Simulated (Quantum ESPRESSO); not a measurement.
Quadrupole interaction in Ba₂CaMoO₆

```
CELL_PARAMETERS angstrom
      0.00000     4.25032     4.25032
      4.25032     0.00000     4.25032
      4.25032     4.25032     0.00000
ATOMIC_POSITIONS crystal
  Ba 0.75000 0.75000 0.75000
  Ba 0.25000 0.25000 0.25000
  Ca 0.00000 0.00000 0.00000
  Mo 0.50000 0.50000 0.50000
  O  0.72976 0.72976 0.27024
  O  0.27024 0.27024 0.72976
  O  0.27024 0.72976 0.72976
  O  0.72976 0.27024 0.27024
  O  0.72976 0.27024 0.72976
  O  0.27024 0.72976 0.27024
```
The cell comes from the Materials Project (a computed structure). It is Ba2CaMoO6 in Fm-3m; whether this form has been observed was not checked. Stability against distortions was not tested. Forces on the atoms reach 0.46 eV/Å at this level. The run has no spin polarisation.

Computed: field gradients by a PBE PAW density (pw.x of a modified build of Quantum ESPRESSO, JTH datasets) with the all-electron reconstruction of Petrilli and co-workers, 22.5 Ha, k-mesh 5×5×5 through Γ.

| site | site symmetry | Vzz (a.u.) | η_Q | ∣C_Q∣ (MHz) |
|---|---|---|---|---|
| Ba (atoms 1, 2) | -43m | 0 | – | 0 (¹³⁷Ba) |
| Ca (atom 3) | m-3m | 0 | – | 0 (⁴³Ca) |
| Mo (atom 4) | m-3m | 0 | – | 0 (⁹⁵Mo) |
| O (atoms 5, 6, 7, 8, 9, 10) | 4mm | -0.034 | 0.00 | 0.20 (¹⁷O) |

Quadrupole moments taken as inputs (sizes, barn, from the tables of PySCF and pymatgen): ¹³⁷Ba 0.245, ⁴³Ca 0.0408, ⁹⁵Mo 0.022, ¹⁷O 0.0256.

Convention: |Vzz| is the largest principal value, η_Q = (Vxx − Vyy)/Vzz, |C_Q| = |eQVzz/h|. Cores are frozen. Against all-electron runs on small test molecules, this scheme's |Vzz| missed by −2 to +6 % on O. The structure is static (0 K, no zero-point motion).
